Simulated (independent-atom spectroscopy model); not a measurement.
Ion backscattering of EuCuSn₂

Material: EuCuSn₂, density 7.684 g/cm³ (from a DFT-relaxed cell). Calculated for a thin film: kinematic factor at the mean atomic weight, Rutherford cross section in the laboratory frame with L'Ecuyer screening, area = atoms × cross section. Energy loss, isotope splitting and nuclear resonances are left out, resolution is ideal, and atoms about as light as the ion give no peak.

Conditions: 2 MeV ⁴He ions, scattering angle 170°.

```
energy (keV)  assignment  relative intensity  kinematic factor  cross section (b/sr)
        1557          Cu                16.8            0.7785                  1.09
        1749          Sn               100.0            0.8747                  3.25
        1801          Eu                79.2            0.9007                  5.15
```

Q: How do the shares of the listed intensity compare with the atomic fractions?

A: Sn: 51.0 % of the intensity, 50.0 % of the atoms; Eu: 40.4 % of the intensity, 25.0 % of the atoms; Cu: 8.6 % of the intensity, 25.0 % of the atoms. The Rutherford cross section grows roughly as Z².
